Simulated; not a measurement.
## Property card for GaAs

GaAs:
```yaml
crystal:
  lattice:
    - [6.92750, 0.00000, 0.00000]
    - [0.00000, 6.92750, 0.00000]
    - [0.00000, 0.00000, 6.92750]
  atoms:
    - { symbol: Ga, position: [0.34205, 0.34205, 0.34205] }
    - { symbol: Ga, position: [0.65795, 0.65795, 0.65795] }
    - { symbol: Ga, position: [0.15795, 0.65795, 0.84205] }
    - { symbol: Ga, position: [0.84205, 0.34205, 0.15795] }
    - { symbol: Ga, position: [0.84205, 0.15795, 0.65795] }
    - { symbol: Ga, position: [0.15795, 0.84205, 0.34205] }
    - { symbol: Ga, position: [0.65795, 0.84205, 0.15795] }
    - { symbol: Ga, position: [0.34205, 0.15795, 0.84205] }
    - { symbol: As, position: [0.13997, 0.13997, 0.13997] }
    - { symbol: As, position: [0.86003, 0.86003, 0.86003] }
    - { symbol: As, position: [0.36003, 0.86003, 0.63997] }
    - { symbol: As, position: [0.63997, 0.13997, 0.36003] }
    - { symbol: As, position: [0.63997, 0.36003, 0.86003] }
    - { symbol: As, position: [0.36003, 0.63997, 0.13997] }
    - { symbol: As, position: [0.86003, 0.63997, 0.36003] }
    - { symbol: As, position: [0.13997, 0.36003, 0.63997] }
```

Space group Pa-3 (No. 205); conventional cell a = 6.9275 Å, b = 6.9275 Å, c = 6.9275 Å, α = 90.00°, β = 90.00°, γ = 90.00°.

Method: PBEsol (plane waves, PAW). The cell and atoms are relaxed at this level. Other levels are named where they apply.

Cell and energy:

- Volume per atom = 20.78 Å³
- Density = 5.78 g/cm³
- Formation energy from the elements (no fitted shifts) = -0.20 eV/atom

Electronic structure:

- Electronic character: no gap, with almost no states at the Fermi level (zero-gap or semimetallic)
- Density of states at the Fermi level: 0.01 states/eV per atom (mean over ±0.08 eV)
- Gap with spin–orbit coupling: none (metallic)

Mechanics:

Bulk modulus (Birch–Murnaghan fit): 67.1 GPa
Pressure derivative B′: 4.7
Elastic constants (relaxed ions, GPa): C11 = 123, C12 = 39.0, C44 = 45.3
Mechanical stability: stable (all eigenvalues of C positive)
Hill bulk and shear moduli: 67.1 and 44.1 GPa
Young's modulus: 108 GPa
Poisson's ratio: 0.23
Debye temperature from the elastic constants: 331 K

The workflow started from a Materials Project entry (that database holds measured and hypothetical structures alike); the Crystallography Open Database copy checked does not list it. It is not the phase usual at ambient conditions (space group No. 216). Symmetry was held in the PBEsol relaxation; its stability against distortions is not shown here. As this level gives no gap, shear constants depend on the k-mesh and smearing (Fermi–Dirac, 0.1 eV here). The references are the lowest solids computed at this level, not always the standard phases. Spin–orbit coupling is left out wherever it is not named.

Potentials: the earlier of the program's two PAW sets. The files were generated under PBE; for other functionals the program regenerates the frozen cores, and for LDA and PBEsol the local potential too.
